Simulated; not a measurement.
A calculation with the unnamed code. Plane-wave DFT: natural occupations of the f shells on orthogonalised atomic orbitals at the end of the run, rising, by spin; atoms or cell relaxed as the task says.

```
cell
1.0
     7.9849    0.0000    0.0000
     0.0000    7.9849    0.0000
     0.0000    0.0000    3.8068
Au Gd Sn
4 4 2
Direct
  0.1261 0.6261 0.0000
  0.8739 0.3739 0.0000
  0.6261 0.8739 0.0000
  0.3739 0.1261 0.0000
  0.6719 0.1719 0.5000
  0.3281 0.8281 0.5000
  0.1719 0.3281 0.5000
  0.8281 0.6719 0.5000
  0.5000 0.5000 0.0000
  0.0000 0.0000 0.0000
```

Starting moments (μB): Gd number 1 7.64, Gd number 2 7.64, Gd number 3 7.64, Gd number 4 7.64; others 0.

cell charge: 0 e
spin: collinear
scf start: atoms
lower state search: off
functional: PBE
wave cutoff: 420 eV
k mesh: 4, 4, 8
k shift: 0, 0, 0 mesh steps
gaussian smearing: 0.05 eV
task: relax cell and atoms

Task: How are the f shells occupied at the end?

Result: 

| shell atom | shell element | shell spin | shell occupation 1 (e) | shell occupation 2 (e) | shell occupation 3 (e) | shell occupation 4 (e) | shell occupation 5 (e) | shell occupation 6 (e) | shell occupation 7 (e) |
| --- | --- | --- | --- | --- | --- | --- | --- | --- | --- |
| 5 | Gd | up | 1 | 1 | 1 | 1 | 1 | 1 | 1 |
| 5 | Gd | down | 0.01 | 0.02 | 0.02 | 0.02 | 0.03 | 0.03 | 0.04 |
| 6 | Gd | up | 1 | 1 | 1 | 1 | 1 | 1 | 1 |
| 6 | Gd | down | 0.01 | 0.02 | 0.02 | 0.02 | 0.03 | 0.03 | 0.04 |
| 7 | Gd | up | 1 | 1 | 1 | 1 | 1 | 1 | 1 |
| 7 | Gd | down | 0.01 | 0.02 | 0.02 | 0.02 | 0.03 | 0.03 | 0.04 |
| 8 | Gd | up | 1 | 1 | 1 | 1 | 1 | 1 | 1 |
| 8 | Gd | down | 0.01 | 0.02 | 0.02 | 0.02 | 0.03 | 0.03 | 0.04 |

Caveats: Gd without a U keeps its half-filled shell, but its 4f levels lie too near the Fermi level; occupations loosely converged; open f or d shells may hold a state above the lowest.

Cost: the PBE cell relaxation behind this (10 atoms in its input) took 57 s of wall time on 8 threads of Intel Xeon 6975P-C (Granite Rapids), with a peak memory of 2.3 GiB. Launch command: `dft run input.yaml --threads 8 --pin off --max-ram 14336MiB --backend cpu --events-out ev --progress --plain --runs-dir out`. The host was shared with other jobs. The program was a development build.
